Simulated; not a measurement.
MgSe:
```xyz
4
Lattice="4.2202 0.0000 0.0000 -2.1101 3.6548 0.0000 0.0000 0.0000 6.7824" Properties=species:S:1:pos:R:3 pbc="T T T"
Mg     2.1101     1.2183     3.3748
Mg     0.0000     2.4366     6.7660
Se     2.1101     1.2183     5.9510
Se     0.0000     2.4366     2.5598
```

Relaxed with the unnamed program at the PBEsol level (PAW). Indices refer to the conventional cell of P6_3mc, a = 4.2202 Å, b = 4.2202 Å, c = 6.7824 Å, α = 90.00°, β = 90.00°, γ = 120.00°.

Q: Simulate the powder diffraction pattern (Cu Kα, λ = 1.54184 Å; lines above 1 %) up to 2θ = 90°.

A: Simulated powder pattern, Cu Kα, λ = 1.54184 Å (kinematic, ideal powder, no thermal factors, no anomalous dispersion; the 30 strongest lines at most, above 1 %, up to 2θ = 90°):

```csv
2θ (°),d (Å),I/Imax (%),hkl
24.35,3.655,65,(1 0 -1 0)
26.28,3.391,46,(0002)
27.73,3.217,100,(1 0 -1 1)
36.13,2.486,29,(1 0 -1 2)
42.86,2.110,55,(1 1 -2 0)
47.28,1.923,54,(1 0 -1 3)
49.90,1.827,8.8,(2 0 -2 0)
50.97,1.792,43,(1 1 -2 2)
51.81,1.764,17,(2 0 -2 1)
54.09,1.696,2.5,(0004)
57.27,1.609,7.6,(2 0 -2 2)
60.16,1.538,2.7,(1 0 -1 4)
65.70,1.421,20,(2 0 -2 3)
67.85,1.381,6.9,(2 1 -3 0)
69.44,1.354,14,(2 1 -3 1)
71.36,1.322,6.6,(1 1 -2 4)
74.11,1.279,7.0,(2 1 -3 2)
74.63,1.272,14,(1 0 -1 5)
76.67,1.243,1.4,(2 0 -2 4)
78.51,1.218,9.0,(3 0 -3 0)
81.69,1.179,21,(2 1 -3 3)
84.50,1.147,10.0,(3 0 -3 2)
86.00,1.130,1.4,(0006)
```

The workflow started from a Materials Project entry (that database holds measured and hypothetical structures alike); the Crystallography Open Database copy checked does not list it. COD files the formula under space group No. 225. Whether it is the stable phase at ambient conditions was not checked. Symmetry was held in the PBEsol relaxation; whether a distortion lowers the energy is not shown.

Potentials: the earlier of the program's two PAW sets. The files were generated under PBE; for other functionals the program regenerates the frozen cores, and for LDA and PBEsol the local potential too.
